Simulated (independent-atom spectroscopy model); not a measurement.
# Li₂Nd₂Si₃: ion backscattering

Material: Li₂Nd₂Si₃, density 4.612 g/cm³ (from a DFT-relaxed cell). Simulated ion backscattering from a thin film (Rutherford cross sections with L'Ecuyer screening, mean atomic weights, no energy loss or resonances); ideal resolution, and atoms about as light as the ion give no peak.

Input settings:

```yaml
task: "rbs"
elements: ["Li", "Nd", "Si"]
counts: [2, 2, 3]
density: 4.612   # g/cm^3
ion: "H"
ion_energy: 0.3   # MeV
scattering_angle: 170   # deg
```

Conditions: 0.3 MeV ¹H ions, scattering angle 170°.

| energy (keV) | assignment | relative intensity | kinematic factor | cross section (b/sr) |
| --- | --- | --- | --- | --- |
| 167.9 | Li | 0.25 | 0.5597 | 0.126 |
| 260.2 | Si | 8.4 | 0.8672 | 2.84 |
| 291.8 | Nd | 100.0 | 0.9727 | 50.6 |
